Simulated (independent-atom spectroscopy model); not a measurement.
**Photoelectron survey of BaEuNbInO₆**

Material: BaEuNbInO₆, density 6.885 g/cm³ (from a DFT-relaxed cell). Simulated without chemical shifts from Dirac-Slater cross sections, dipole angular factors and TPP-2M paths; analyser transmission is flat. The TPP-2M gap parameter is set to 0, which shortens the paths if the solid is an insulator. Listed are full shells bound by more than 14 eV, with kinetic energy above 150 eV and area above 1 % of the strongest (a doublet is listed only if both partners pass the cuts on binding and kinetic energy, and then whole if its stronger partner passes 1 %); Auger lines and the 2s levels of N, O and F are left out, and shallow levels are bands in real solids.

Conditions: photon energy 1486.7 eV, 90° between source and analyser.

```tsv
binding energy (eV)	assignment	relative intensity
14.8	Ba 5p3/2	3.0
16.9	In 4d5/2	9.3
17.0	Ba 5p1/2	1.5
17.7	In 4d3/2	6.5
22.0	Eu 5p	5.8
30.3	Ba 5s	1.7
30.8	Nb 4p3/2	5.7
32.0	Eu 5s	2.1
32.6	Nb 4p1/2	2.9
56.4	Nb 4s	3.1
73.5	In 4p	17.9
89.9	Ba 4d5/2	23.4
92.6	Ba 4d3/2	16.3
122.9	In 4s	5.6
127.7	Eu 4d5/2	37.9
133.0	Eu 4d3/2	26.3
178.6	Ba 4p3/2	18.8
192.0	Ba 4p1/2	9.1
202.3	Nb 3d5/2	29.7
205.0	Nb 3d3/2	20.5
253.5	Ba 4s	7.8
257.0	Eu 4p3/2	24.4
284.0	Eu 4p1/2	11.2
360.0	Eu 4s	9.5
360.6	Nb 3p3/2	33.9
376.1	Nb 3p1/2	17.1
443.9	In 3d5/2	69.6
451.4	In 3d3/2	47.9
466.6	Nb 3s	13.6
532.0	O 1s	100.0
665.3	In 3p3/2	43.0
703.2	In 3p1/2	20.4
780.5	Ba 3d5/2	99.3
795.7	Ba 3d3/2	67.3
827.2	In 3s	14.2
1063.0	Ba 3p3/2	34.4
1127.5	Eu 3d5/2	98.8
1137.0	Ba 3p1/2	13.8
1158.6	Eu 3d3/2	63.5
1293.0	Ba 3s	7.9
```
